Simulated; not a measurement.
Here is the system:

Ga3Ni2:
```xyz
5
Lattice="4.0770 0.0000 0.0000 -2.0385 3.5308 0.0000 0.0000 0.0000 4.9171" Properties=species:S:1:pos:R:3 pbc="T T T"
Ga     2.0385     1.1769     1.7714
Ga     0.0000     2.3538     3.1457
Ga     0.0000     0.0000     0.0000
Ni     2.0385     1.1769     4.2223
Ni     0.0000     2.3538     0.6948
```

This is the PBE-relaxed structure.

Q: All from PBE (plane waves, PAW), unless another level is named. Give the formation energy from the elements (no fitted shifts).

A: -0.41 eV/atom.

Q: Next, the density of states at the Fermi level?

A: 0.29 states/eV per atom (mean over ±0.08 eV).

Space group P-3m1 (La2O3 or Ni2Al3 type). The first step of the workflow began from a Materials Project structure, measured or hypothetical; the Crystallography Open Database files this formula in space group No. 164, but the cells were not matched. Whether it is the stable phase at ambient conditions was not checked. The cell was relaxed with PBE under the symmetry of its start; whether a distortion lowers the energy is not shown. The run is not spin-polarised. The references are the lowest solids computed at this level, not always the standard phases. Scalar-relativistic: spin–orbit coupling is off unless named, which matters more the heavier the elements.

Potentials: the later of the program's two PAW sets.
